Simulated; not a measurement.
Input:

Input:
```yaml
crystal:
  lattice:
    - [-1.6859798239, 1.6859798239, 2.3831860153]
    - [1.6859798239, -1.6859798239, 2.3831860153]
    - [1.6859798239, 1.6859798239, -2.3831860153]
  atoms:
    - { symbol: Cd, position: [0.5, 0.5, 0.0] }
    - { symbol: O, position: [0.0, 0.0, 0.0] }
kpoints:
  mp_grid: { grid: [17, 17, 17] }
basis: { xc_grid: 2 }
hamiltonian:
  xc: pbe
  pseudopotentials: { kind: paw }
scf:
  occupations: { method: gaussian, width: 0.05 }
relax:
  f_tol: 0.01
  max_steps: 60
  cell: { stress_tol: 0.015 }
output: { eigenvalues: true }
```

Output (shortened):

```
Pseudopotential: Cd, paw, valence charge 20
Pseudopotential: O, paw, valence charge 6
Functional definition: PBE
Crystal: 2 atoms, lattice volume = 27.097 Å³
Basis set: ecut = 420 eV, 531 PW (Γ), exchange–correlation on 48×48×48 points (8 copies of the dense FFT grid, shifted against one another)
Bands: 17, of which v1, the nominal top of the filled ones, is band 13 counted from 1 (12 counted from 0)
Symmetry: 16 space group operations
Space group: I4/mmm (ITA 139), of the structure as read, at distance tolerance 3.0e-5 Å
k-points: 405 of 4913
SCF iter   1: F=—  HF=-8821.439854 eV  |F-HF|=—  |Δ(HF+E_count)|=         —  Δρ=1.00e-3  dr2=1.50e-4  ethr=1.77e-3  ⟨swp⟩=5.2  Hψ=31101  notcnv=0
preconditioner: auto → none
SCF iter   2: F=—  HF=-8821.440254 eV  |F-HF|=—  |Δ(HF+E_count)|=   4.01e-4  Δρ=3.42e-4  dr2=6.25e-6  ethr=5.79e-7  ⟨swp⟩=2.1  Hψ=15396  notcnv=0
SCF iter   3: F=—  HF=-8821.440289 eV  |F-HF|=—  |Δ(HF+E_count)|=   3.46e-5  Δρ=1.66e-4  dr2=1.44e-6  ethr=2.40e-8  ⟨swp⟩=2.0  Hψ=10129  notcnv=0
SCF iter   4: F=—  HF=-8821.440299 eV  |F-HF|=—  |Δ(HF+E_count)|=   9.95e-6  Δρ=7.14e-5  dr2=2.60e-7  ethr=5.55e-9  ⟨swp⟩=2.0  Hψ=10532  notcnv=0
iter 5 did not close the SCF: its close was put off for the readings that it lacked (scf_convergence_deferred on its scf_iter line)
SCF iter   5: F=-8821.440301 eV  HF=-8821.440301 eV  |F-HF|=9.61e-8  |Δ(HF+E_count)|=   2.03e-6  Δρ=1.56e-5  dr2=1.29e-8  ethr=1.00e-9  ⟨swp⟩=2.0  Hψ=10532  notcnv=0
SCF iter   6: F=-8821.440301 eV  HF=-8821.440301 eV  |F-HF|=1.12e-9  |Δ(HF+E_count)|=   9.81e-8  Δρ=1.69e-6  dr2=1.56e-10  ethr=4.96e-11  ⟨swp⟩=2.0  Hψ=20448  notcnv=0
SCF 1 converged in 6 iterations: F = -8821.440301 eV  dr2 = 1.56e-10
relax step   1: F+E_penalty+E_count = -8821.44030118 eV  Δ(F+E_penalty+E_count) = +0.000e0 eV  max|allowed force component| = 0.0 eV/Å  Δτ_max = 0.0000 Å  P = -0.012 GPa  Ω = 27.097 Å³  (6 SCF iters, dr2 threshold 1.00e-7 eV, accepted)
Crystal: 2 atoms, lattice volume = 27.094 Å³
iter 1 solved again at ethr=1.85e-10 eV; its pass at ethr=3.10e-3 eV (dr2=4.80e-8 eV) is discarded
SCF iter   1: F=—  HF=-8821.440312 eV  |F-HF|=—  |Δ(HF+E_count)|=         —  Δρ=1.31e-5  dr2=2.18e-8  ethr=1.85e-10  ⟨swp⟩=2.0  Hψ=39326  notcnv=0
preconditioner: auto → none
SCF iter   2: F=—  HF=-8821.440311 eV  |F-HF|=—  |Δ(HF+E_count)|=   6.65e-7  Δρ=6.21e-6  dr2=3.57e-9  ethr=8.40e-11  ⟨swp⟩=2.0  Hψ=10532  notcnv=0
iter 3 did not close the SCF: its close was put off for the readings that it lacked (scf_convergence_deferred on its scf_iter line)
SCF iter   3: F=-8821.440311 eV  HF=-8821.440311 eV  |F-HF|=1.58e-10  |Δ(HF+E_count)|=  4.42e-10  Δρ=1.63e-6  dr2=4.07e-10  ethr=1.37e-11  ⟨swp⟩=2.5  Hψ=11791  notcnv=0
iter 4 did not close the SCF: its close was put off for the readings that it lacked (scf_convergence_deferred on its scf_iter line)
SCF iter   4: F=-8821.440311 eV  HF=-8821.440311 eV  |F-HF|=1.82e-12  |Δ(HF+E_count)|=  3.46e-11  Δρ=2.60e-7  dr2=1.21e-11  ethr=1.57e-12  ⟨swp⟩=2.1  Hψ=10267  notcnv=0
iter 5 did not close the SCF: its close was put off for the readings that it lacked (scf_convergence_deferred on its scf_iter line)
SCF iter   5: F=-8821.440311 eV  HF=-8821.440311 eV  |F-HF|=1.82e-12  |Δ(HF+E_count)|=  3.64e-12  Δρ=3.21e-8  dr2=1.09e-13  ethr=1.00e-12  ⟨swp⟩=1.0  Hψ=6885  notcnv=0
iter 6 did not close the SCF: its close was put off for the readings that it lacked (scf_convergence_deferred on its scf_iter line)
SCF iter   6: F=-8821.440311 eV  HF=-8821.440311 eV  |F-HF|=1.82e-12  |Δ(HF+E_count)|=  1.82e-12  Δρ=7.56e-9  dr2=3.42e-15  ethr=1.00e-12  ⟨swp⟩=1.0  Hψ=6885  notcnv=0
SCF iter   7: F=-8821.440311 eV  HF=-8821.440311 eV  |F-HF|=1.82e-12  |Δ(HF+E_count)|=  1.82e-12  Δρ=1.13e-9  dr2=1.16e-16  ethr=1.00e-12  ⟨swp⟩=1.0  Hψ=15390  notcnv=0
SCF 2 converged in 7 iterations: F = -8821.440311 eV  dr2 = 1.16e-16
relax step   2: F+E_penalty+E_count = -8821.44031126 eV  Δ(F+E_penalty+E_count) = -1.008e-5 eV  max|allowed force component| = 0.0 eV/Å  Δτ_max = 0.0000 Å  P = +0.003 GPa  Ω = 27.094 Å³  energy of the carried Pulay correction = +9.567e-6 eV  (7 SCF iters, accepted)
Crystal: 2 atoms, lattice volume = 27.094 Å³
iter 1 solved again at ethr=3.09e-10 eV; its pass at ethr=3.10e-3 eV (dr2=8.04e-8 eV) is discarded
SCF iter   1: F=—  HF=-8821.440314 eV  |F-HF|=—  |Δ(HF+E_count)|=         —  Δρ=2.01e-5  dr2=2.14e-8  ethr=3.09e-10  ⟨swp⟩=2.3  Hψ=39281  notcnv=0
preconditioner: auto → none
SCF iter   2: F=—  HF=-8821.440313 eV  |F-HF|=—  |Δ(HF+E_count)|=   6.67e-7  Δρ=8.67e-6  dr2=3.76e-9  ethr=8.23e-11  ⟨swp⟩=2.0  Hψ=10532  notcnv=0
iter 3 did not close the SCF: its close was put off for the readings that it lacked (scf_convergence_deferred on its scf_iter line)
SCF iter   3: F=-8821.440313 eV  HF=-8821.440313 eV  |F-HF|=2.00e-10  |Δ(HF+E_count)|=   1.32e-9  Δρ=1.16e-6  dr2=2.29e-10  ethr=1.44e-11  ⟨swp⟩=2.2  Hψ=11293  notcnv=0
iter 4 did not close the SCF: its close was put off for the readings that it lacked (scf_convergence_deferred on its scf_iter line)
SCF iter   4: F=-8821.440313 eV  HF=-8821.440313 eV  |F-HF|=5.46e-12  |Δ(HF+E_count)|=  7.82e-11  Δρ=2.58e-7  dr2=5.88e-12  ethr=1.00e-12  ⟨swp⟩=2.7  Hψ=13180  notcnv=0
iter 5 did not close the SCF: its close was put off for the readings that it lacked (scf_convergence_deferred on its scf_iter line)
SCF iter   5: F=-8821.440313 eV  HF=-8821.440313 eV  |F-HF|=0.00e0  |Δ(HF+E_count)|=  5.46e-12  Δρ=4.16e-8  dr2=1.85e-13  ethr=1.00e-12  ⟨swp⟩=1.0  Hψ=6885  notcnv=0
iter 6 did not close the SCF: its close was put off for the readings that it lacked (scf_convergence_deferred on its scf_iter line)
SCF iter   6: F=-8821.440313 eV  HF=-8821.440313 eV  |F-HF|=1.82e-12  |Δ(HF+E_count)|=  1.82e-12  Δρ=1.16e-8  dr2=1.31e-14  ethr=1.00e-12  ⟨swp⟩=1.0  Hψ=6885  notcnv=0
SCF iter   7: F=-8821.440313 eV  HF=-8821.440313 eV  |F-HF|=0.00e0  |Δ(HF+E_count)|=  1.82e-12  Δρ=2.89e-9  dr2=5.64e-16  ethr=1.00e-12  ⟨swp⟩=1.0  Hψ=15390  notcnv=0
SCF 3 converged in 7 iterations: F = -8821.440313 eV  dr2 = 5.64e-16
relax step   3: F+E_penalty+E_count = -8821.44031306 eV  Δ(F+E_penalty+E_count) = -1.794e-6 eV  max|allowed force component| = 0.0 eV/Å  Δτ_max = 0.0000 Å  P = +0.005 GPa  Ω = 27.094 Å³  energy of the carried Pulay correction = +1.091e-5 eV  (7 SCF iters, accepted)
Crystal: 2 atoms, lattice volume = 27.094 Å³
iter 1 solved again at ethr=8.65e-9 eV; its pass at ethr=3.10e-3 eV (dr2=2.25e-6 eV) is discarded
SCF iter   1: F=—  HF=-8821.440299 eV  |F-HF|=—  |Δ(HF+E_count)|=         —  Δρ=2.67e-6  dr2=2.94e-10  ethr=8.65e-9  ⟨swp⟩=3.2  Hψ=50093  notcnv=0
preconditioner: auto → none
SCF iter   2: F=—  HF=-8821.440299 eV  |F-HF|=—  |Δ(HF+E_count)|=   6.52e-7  Δρ=1.31e-6  dr2=7.70e-11  ethr=1.13e-12  ⟨swp⟩=2.2  Hψ=12547  notcnv=0
SCF iter   3: F=—  HF=-8821.440299 eV  |F-HF|=—  |Δ(HF+E_count)|=  1.76e-10  Δρ=5.57e-7  dr2=1.03e-11  ethr=1.00e-12  ⟨swp⟩=1.8  Hψ=9373  notcnv=0
iter 4 did not close the SCF: its close was put off for the readings that it lacked (scf_convergence_deferred on its scf_iter line)
SCF iter   4: F=-8821.440299 eV  HF=-8821.440299 eV  |F-HF|=1.82e-12  |Δ(HF+E_count)|=  4.55e-11  Δρ=6.10e-8  dr2=2.53e-13  ethr=1.00e-12  ⟨swp⟩=1.0  Hψ=6885  notcnv=0
iter 5 did not close the SCF: its close was put off for the readings that it lacked (scf_convergence_deferred on its scf_iter line)
SCF iter   5: F=-8821.440299 eV  HF=-8821.440299 eV  |F-HF|=1.82e-12  |Δ(HF+E_count)|=  3.64e-12  Δρ=1.18e-8  dr2=8.40e-15  ethr=1.00e-12  ⟨swp⟩=1.0  Hψ=6885  notcnv=0
iter 6 did not close the SCF: its close was put off for the readings that it lacked (scf_convergence_deferred on its scf_iter line)
SCF iter   6: F=-8821.440299 eV  HF=-8821.440299 eV  |F-HF|=1.82e-12  |Δ(HF+E_count)|=  3.64e-12  Δρ=1.10e-9  dr2=1.23e-16  ethr=1.00e-12  ⟨swp⟩=1.0  Hψ=6885  notcnv=0
iter 7 did not close the SCF: its close was put off for the readings that it lacked (scf_convergence_deferred on its scf_iter line)
SCF iter   7: F=-8821.440299 eV  HF=-8821.440299 eV  |F-HF|=5.46e-12  |Δ(HF+E_count)|=  3.64e-12  Δρ=3.21e-10  dr2=1.37e-17  ethr=1.00e-12  ⟨swp⟩=1.0  Hψ=6885  notcnv=0
SCF iter   8: F=-8821.440299 eV  HF=-8821.440299 eV  |F-HF|=1.82e-12  |Δ(HF+E_count)|=  1.82e-12  Δρ=6.38e-11  dr2=2.82e-19  ethr=1.00e-12  ⟨swp⟩=1.0  Hψ=15390  notcnv=0
SCF 4 converged in 8 iterations: F = -8821.440299 eV  dr2 = 2.82e-19
relax step   4: F+E_penalty+E_count = -8821.44029851 eV  Δ(F+E_penalty+E_count) = +1.455e-5 eV  max|allowed force component| = 0.0 eV/Å  Δτ_max = 0.0000 Å  P = +0.005 GPa  Ω = 27.094 Å³  stress off target by 1.10e-2 GPa  SCF on the basis re-selected at this …
basis re-selected at this cell: Δ(F+E_penalty+E_count) = +1.455e-5 eV, ΔP = -0.001 GPa vs the last step
the relaxation is at rest under the 16 symmetry operations that the run kept from its start: a minimum is not shown …
SCF converged after 8 iterations
Stability not checked: this state was not tested for a lower state beside it, because too few of the mixer's solves of this state at the end of the SCF gave a …
Free energy (F): -8821.440299 eV
Harris-Foulkes:  -8821.440299 eV  (|F-HF|=1.82e-12)
Internal energy: -8821.440092 eV  (E = F + TS)
E sigma→0 (E₀):  -8821.440195 eV
Entropy (-TS):   -0.000207 eV (-0.103 meV/atom)
Fermi energy:    11.872104 eV
--- Per-component energies (eV) ---
  E_band       = -371.873234
  E_kinetic    = 678.662492
  E_local      = -3113.954723  (includes V_loc(G=0)·N_el)
  E_nonlocal   = 83.720859
  E_hartree    = 1436.645344
  E_xc         = -249.869400
  E_vxc        = -314.950890  (∫ρ·V_xc dr)
  E_paw        = -4242.954827  (= ΣΔE_a)
  E_vpaw       = -578.644032  (= ΣTr[D̂ρ^β])
  E_aug_tail   = 0.002373  (compensation charges beyond the density's cutoff)
  E_ewald      = -3413.692208
  E_smearing   = -0.000207  (= −TS)
  E_closure    = 0.000000  (closes the sum)
  Σ components = -8821.440299   (vs F -8821.440299, Δ=0.00e0)
  [band-id]    e_kinetic+e_local+e_nonlocal+2·e_hartree+e_vxc+e_vpaw+e_augmentation_tail = -371.873234   (vs E_band -371.873234, Δ=3.83e-9)
--- Forces (eV/Å), atoms counted from 1 ---
  atom   1  Cd     0.00000000     0.00000000     0.00000000
  atom   2  O      0.00000000     0.00000000     0.00000000
  max |Σ_I F_I| component: 0.0 eV/Å
--- Stress (GPa, compression-positive) ---
        0.001413       0.000000       0.000000
        0.000000       0.001413       0.000000
        0.000000       0.000000       0.010985
  P = ⅓ Tr σ = 0.0046 GPa (0.046 kbar)
--- Band table (eV; the first three rows and the last of 405) ---
  k-point 0: bands = ["-88.5452", "-49.6335", "-49.6335", "-49.6334", "-5.2058", "5.2131", "5.2131", "5.2133", "5.4902", "5.4904", "10.6440", "10.6445", "10.6445", "11.3514", "26.3296", "28.5797", "28.5797"]
  k-point 1: bands = ["-88.5452", "-49.6340", "-49.6337", "-49.6336", "-5.1770", "5.1990", "5.2249", "5.2251", "5.4203", "5.4983", "10.1798", "10.6334", "10.6340", "12.0142", "25.9167", "27.6809", "27.6821"]
  k-point 2: bands = ["-88.5451", "-49.6352", "-49.6342", "-49.6341", "-5.0970", "5.1587", "5.2452", "5.2615", "5.2617", "5.5211", "9.6865", "10.5961", "10.5967", "13.0493", "25.2017", "26.5586", "26.6739"]
  k-point 404: bands = ["-88.5442", "-49.6459", "-49.6391", "-49.6388", "-4.6148", "4.8133", "5.6926", "5.7965", "5.8287", "6.0715", "7.8926", "9.6818", "9.8002", "15.6778", "20.1859", "22.6395", "24.7551"]
--- Relaxed structure (3 steps of the walk, 3 accepted, 1 SCFs on fresh bases) ---
  F+E_penalty+E_count = -8821.44029851 eV   max|allowed force component| = 0.0 eV/Å   (the final SCF, on the basis selected at the relaxed cell)
  cell:  # Å, volume = 27.0936 Å³
    - [-1.685705889080612, 1.685705889080612, 2.383652146986691]
    - [1.685705889080612, -1.685705889080612, 2.383652146986691]
    - [1.685705889080612, 1.685705889080612, -2.383652146986691]
  atoms:
    - { symbol: Cd, position: [0.49999999999999994, 0.49999999999999994, 0.0] }
    - { symbol: O, position: [-3.288315904847536e-73, 0.0, 0.0] }
```

Cost: around 50 core-seconds (rough) on shared cores.

The structure is rock salt (Fm-3m) within a loose tolerance. Its starting cell is very slightly tetragonal, so the run found I4/mmm, and the cell was relaxed with PBE under that lower symmetry. Spin–orbit coupling is left out wherever it is not named.

Potentials: the later of the program's two PAW sets.

The program is a plane-wave DFT code.
